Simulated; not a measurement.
**RaF₂: projected DOS by orbital**

```
CELL_PARAMETERS angstrom
0.00000 3.18400 3.18400
3.18400 0.00000 3.18400
3.18400 3.18400 0.00000
ATOMIC_POSITIONS crystal
Ra 0.00000 0.00000 0.00000
F 0.25000 0.25000 0.25000
F 0.75000 0.75000 0.75000
```

Atom numbers follow the list: Ra1, F2, F3.

The cell is COD entry 1010655, as deposited and not checked against the literature; nothing was relaxed. It is an old determination, and later ones may differ.

No spin–orbit coupling, which matters for the heavy atoms here.

Method: DFT, PBE, all-electron LAPW, scalar-relativistic.

Numerical set-up: a Γ-centred 8×8×8 k mesh, Fermi–Dirac smearing of 0.02 eV, basis error target 1 meV/atom, no spin polarisation.

States per eV for one atom of each kind, in 0.4 eV bins named by their centres, from the valence-band top, projected on a minimal set of Löwdin-orthogonalised atomic shells; orbitals are real harmonics on the Cartesian axes, equal curves share a column, and empty bins are left out, as is all above 11.6 eV, near the top of the computed bands.

Ra1 6p:

```
# E all pz=px=py
-6.8 6.25 2.08
-6.4 7.54 2.51
-1.2 0.04 0.01
-0.8 0.13 0.04
-0.4 0.23 0.08
0.0 0.64 0.21
7.2 0.01 0.00
7.6 0.01 0.00
8.0 0.02 0.01
9.6 0.01 0.00
```

F2 2p:

```
# E all pz=px=py
-6.8 0.31 0.10
-6.4 0.22 0.07
-1.6 0.05 0.02
-1.2 2.71 0.90
-0.8 3.49 1.16
-0.4 3.32 1.11
0.0 4.48 1.49
7.2 0.01 0.00
7.6 0.04 0.01
8.0 0.03 0.01
8.4 0.01 0.00
9.2 0.01 0.00
9.6 0.03 0.01
10.0 0.02 0.01
10.4 0.01 0.00
10.8 0.02 0.01
```

Ra1 7s:

```
# E all
-6.8 0.01
-6.4 0.02
-1.6 0.01
-1.2 0.20
-0.8 0.09
-0.4 0.02
6.4 0.04
6.8 0.09
7.2 0.17
7.6 0.53
8.0 0.56
8.4 0.17
8.8 0.03
9.2 0.16
9.6 0.76
10.0 0.27
10.4 0.13
10.8 0.15
```

Time and hardware: the run behind this (3 atoms in its input) took 37 s (wall time) on one thread (processor not recorded). The program was a development build.
